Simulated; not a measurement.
Data:

NaMgF$_{3}$:
```
CELL_PARAMETERS angstrom
      3.90726     0.00000     0.00000
      0.00000     3.90726     0.00000
      0.00000     0.00000     3.90726
ATOMIC_POSITIONS crystal
  Na 0.00000 0.00000 0.00000
  Mg 0.50000 0.50000 0.50000
  F  0.50000 0.50000 0.00000
  F  0.00000 0.50000 0.50000
  F  0.50000 0.00000 0.50000
```

This is the HSE06-relaxed structure.

All from plane-wave PAW HSE06, unless another level is named. Give the Bader charges.

Na +0.93, Mg +1.79, F -0.91 e.

Space group Pm-3m (cubic perovskite). The workflow started from a Materials Project entry (that database holds measured and hypothetical structures alike); the Crystallography Open Database copy checked does not list it. COD files the formula under space group No. 62, so this cell is another polymorph or a model. Its standing as an ambient phase is unchecked. The cell was relaxed with HSE06 under the symmetry of its start; its stability against distortions is not shown here.

Potentials: the later of the program's two PAW sets.
